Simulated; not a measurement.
Sc3As: a bulk modulus from differences

It was reached by relaxing an invented guess, and it needn't be the stable form of this composition.

Theory: DFT PBE, scalar-relativistic, plane waves, PAW. Plane waves to 420 eV, a 10×10×4 mesh through Γ for the 8-atom cell and 0.10 eV Gaussian smearing; no spin polarisation.

```
Sc As
1.0
     1.86938   -5.49997    0.00000
     1.86938    5.49997    0.00000
     0.00000    0.00000    8.42265
Sc As
6 2
Direct
  0.43525 0.56475 0.25000
  0.13876 0.86124 0.44836
  0.13876 0.86124 0.05164
  0.56475 0.43525 0.75000
  0.86124 0.13876 0.55164
  0.86124 0.13876 0.94836
  0.74328 0.25672 0.25000
  0.25672 0.74328 0.75000
```

The cell was set to several volumes, with shape and atoms relaxed at each where symmetry leaves them free. Pressure is positive in compression, and energies count from the lowest row. No row has a gap on its mesh.

| row | V (Å³/atom) | P (GPa) | ΔE (meV/atom) |
| --- | --- | --- | --- |
| 1 | 19.052 | 11.63 | 84.7 |
| 2 | 19.701 | ? | ? |
| 3 | 20.350 | 4.98 | 19.0 |
| 4 | 21.000 | 2.31 | 4.5 |
| 5 | 21.649 | 0.00 | 0.0 |
| 6 | 22.299 | -1.99 | 4.2 |
| 7 | 22.948 | -3.69 | 15.8 |
| 8 | 23.814 | -5.57 | 41.0 |

Question: Find B = −V·ΔP/ΔV from rows 4 and 6 and from rows 1 and 3, and from the two its slope B′ and its value B0 at zero pressure.

Answer: Rows 4 and 6 give −(21.000 + 22.299)/2 × (-1.99 − (2.31))/(22.299 − 21.000) = 71.7 GPa at a mean pressure of 0.16 GPa. Rows 1 and 3 give −(19.052 + 20.350)/2 × (4.98 − (11.63))/(20.350 − 19.052) = 100.9 GPa at a mean pressure of 8.30 GPa. So B′ = (100.9 − 71.7)/(8.30 − (0.16)) = 3.59 and B0 = 71.7 − 3.59 × (0.16) = 71.1 GPa. A third-order Birch–Murnaghan fit to all the energies gives B0 = 70.8 GPa and B′ = 3.9.

Question: Estimate the pressure and energy of row 2.

Answer: From row 5, V0 = 21.649 × (1 + (0.00)/71.1) = 21.649 Å³/atom. Murnaghan's form P = (B0/B′)·[(V0/V)^B′ − 1] gives (71.1/3.59) × [(21.649/19.701)^3.59 − 1] = 7.98 GPa; the computed pressure is 8.07 GPa, so the estimate is off by -0.09 GPa. The work of compression from row 3, with the mean of the two pressures, gives ΔE = 19.0 + (7.98 + 4.98)/2 × (20.350 − 19.701)/160.2 × 1000 = 45.3 meV/atom (1 eV/Å³ = 160.2 GPa); the computed value is 45.2 meV/atom.

The cell is a metal run without spin; a magnetic state may lie lower. All volumes keep the k mesh of the relaxed cell. A later test with randomly moved atoms came back to the same energy, though modes that don't fit the test's cell weren't probed.

Wall-clock times with 8 atoms in the input, where recorded: PBE cell relaxation (2 runs), 32 s to 2.5 min each; PBE fixed-volume relaxation (7 runs), 2.1 to 2.5 min each. They ran on one thread of Intel Xeon 6975P-C (Granite Rapids). Launch command: `dft run input.yaml --threads 1 --pin off --max-ram 2560MiB --backend cpu --events-out ev --progress --plain --runs-dir out`. This isn't a like-for-like benchmark. The hosts were shared with other jobs. The program was a development build.
